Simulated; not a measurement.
Input:

ZrZn₂:
```
ZrZn2
1.0
    0.00000     3.67719     3.67719
    3.67719     0.00000     3.67719
    3.67719     3.67719     0.00000
Zr Zn
2 4
Cartesian
  1.83859   1.83859   1.83859
  0.00000   0.00000   0.00000
  2.75789   4.59648   2.75789
  4.59648   4.59648   4.59648
  4.59648   2.75789   2.75789
  2.75789   2.75789   4.59648
```
The run is spin-polarised.

This is the r²SCAN-relaxed structure.

Q: All from the unnamed program at the r²SCAN level (PAW), unless another level is named. Predict the magnetic order.

A: ferromagnetic.

Space group Fd-3m (cubic Laves (MgCu2 type)). The workflow started from a Materials Project entry (that database holds measured and hypothetical structures alike); the Crystallography Open Database files this formula in space group No. 227, but the cells were not matched. Its standing as an ambient phase is unchecked. Symmetry was held in the r²SCAN relaxation; whether a distortion lowers the energy is not shown. The final state is ferromagnetic, chosen from 4 collinear starts compared on coarse meshes (ties went to the first, and starts can fall back to one state), not a proven ground state. Other orbital occupations within this spin state were not tried.

Potentials: the later of the program's two PAW sets.
